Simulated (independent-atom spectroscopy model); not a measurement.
Electron backscattering and penetration of Cs₂CaH₄

Material: Cs₂CaH₄, density 3.133 g/cm³ (from a DFT-relaxed cell). Simulated by single-scattering Monte Carlo in a thick homogeneous target (6000 tracks per energy, so values carry statistical noise): Dirac partial-wave elastic cross sections of free atoms and continuous slowing down by the Joy-Luo formula, without straggling or secondary electrons. Tracks are followed down to 3 % of the beam energy or 100 eV, whichever is larger.

Beam tilt 0° from the normal.

| beam (keV) | backscatter coefficient | mean exit energy / beam energy | depth holding 99 % of tracks (nm) | median deposition depth (nm) | radius holding 90 % of exits (nm) |
| --- | --- | --- | --- | --- | --- |
| 3 | 0.35 | 0.72 | 170 | 49 | 80 |
| 5 | 0.36 | 0.72 | 350 | 100 | 180 |
| 30 | 0.39 | 0.73 | 5700 | 1700 | 3100 |

Run: 1.7 s of CPU time on 1 thread of Intel(R) Xeon(R) Processor @ 2.60GHz (shared host), peak memory 0.87 GiB.
